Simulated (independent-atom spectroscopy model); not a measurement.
Calculated: specular X-ray reflectivity by Parratt recursion with Névot-Croce roughness and Henke factors; no beam divergence or background; θ is the grazing angle of incidence, not 2θ. Photon energy 8047.8 eV (λ = 1.5406 Å).

Q: A film of AlAs lies on Si (density 2.33 g/cm³, roughness 0.15 nm). What thickness, density and surface roughness give this curve?

(θ (°), log₁₀ R): (0.100, -0.01), (0.150, -0.02), (0.200, -0.04), (0.250, -0.40), (0.300, -0.83), (0.350, -1.30), (0.400, -1.83), (0.450, -2.39), (0.500, -2.66), (0.550, -2.64), (0.600, -2.65), (0.650, -2.77), (0.700, -3.00), (0.750, -3.34), (0.800, -3.81), (0.850, -4.19), (0.900, -4.07), (0.950, -3.91), (1.000, -3.89), (1.050, -4.00), (1.100, -4.23), (1.150, -4.65), (1.200, -5.43), (1.250, -5.97), (1.300, -5.18), (1.350, -4.92), (1.400, -4.87), (1.450, -4.97), (1.500, -5.21), (1.550, -5.62), (1.600, -6.23), (1.650, -6.24), (1.700, -5.85), (1.750, -5.67), (1.800, -5.65), (1.850, -5.73), (1.900, -5.89), (1.950, -6.10), (2.000, -6.25), (2.050, -6.27)

A: The curve was made with thickness 11 nm, density 3.5 g/cm³ and roughness 0.89 nm. In a fit the fringe spacing fixes the thickness, the fringe contrast, and the critical angle where the film's is the higher one, the density, and the decay at high angle the roughness. Three successive clear minima on this grid, from 0.85° to 1.65°, give λ/(2Δsin θ) ≈ 11 nm without a refraction correction.
